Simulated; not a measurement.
Given:

PbS:
```xyz
2
Lattice="2.0871 1.2050 3.4071 -2.0871 1.2050 3.4071 0.0000 -2.4100 3.4071" Properties=species:S:1:pos:R:3 pbc="T T T"
Pb     0.0000     0.0000     5.1107
S      0.0000     0.0000     0.0000
```

This is the PBEsol-relaxed structure.

Problem. All from PBEsol in a plane-wave PAW code, unless another level is named. Predict the electronic dielectric constant ε∞ (DFPT).

Solution. 20.1.

Problem. And the Born charges (a third of the trace)?

Solution. Pb +4.42, S -4.42 e.

The structure is rock salt (Fm-3m) to within a very slight rhombohedral distortion. R-3m symmetry was held in the PBEsol relaxation. Spin–orbit coupling is left out wherever it is not named.

Potentials: the later of the program's two PAW sets.
